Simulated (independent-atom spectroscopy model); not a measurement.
Simulated ion backscattering from a thin film (Rutherford cross sections with L'Ecuyer screening, mean atomic weights, no energy loss or resonances); ideal resolution, and atoms about as light as the ion give no peak. Conditions: 2 MeV ⁴He ions, scattering angle 165°.

Q: Which composition gives this spectrum?

| energy (keV) | relative intensity |
| --- | --- |
| 1111 | 19.5 |
| 1531 | 21.7 |
| 1787 | 100.0 |

In this model the signal per atom, relative to the largest, is 0.0487 for the peak at 1111, 0.217 for the peak at 1531, 1.00 for the peak at 1787.

A. CeAl₄Co
B. Ce₂Al₂Co₁₅
C. CeAlCo₄
D. CeAlCo

A: A. Assignments: 1111 Al, 1531 Co, 1787 Ce. Intensity over signal per atom gives Al 19.5/0.0487 ≈ 400, Co 21.7/0.217 ≈ 100, Ce 100.0/1.00 ≈ 100, in the ratio 4 : 1 : 1.
